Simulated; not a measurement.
BaTe, square layer, relaxed and computed with two functionals (plane waves, PAW).

```
functional       a (Å)  thickness (Å)    gap (eV)     IP (eV)
----------  ----------  -------------  ----------  ----------
PBE         (withheld)     (withheld)  (withheld)  (withheld)
r²SCAN+D4        4.906           3.57        2.14        4.48
```

Some entries are withheld; supply them.


- PBE, a (Å): 4.915
- PBE, thickness (Å): 3.59
- PBE, gap (eV): 1.79
- PBE, IP (eV): 4.32

All cells were relaxed under the symmetry of their starts (and spin orders); stability against distortions was not tested throughout. Spin–orbit coupling is left out wherever it is not named. Constructed layers (a layer type filled with these elements): BaTe, square layer; BaTe, square layer.

Potentials: the later of the program's two PAW sets.

The program is a plane-wave DFT code.
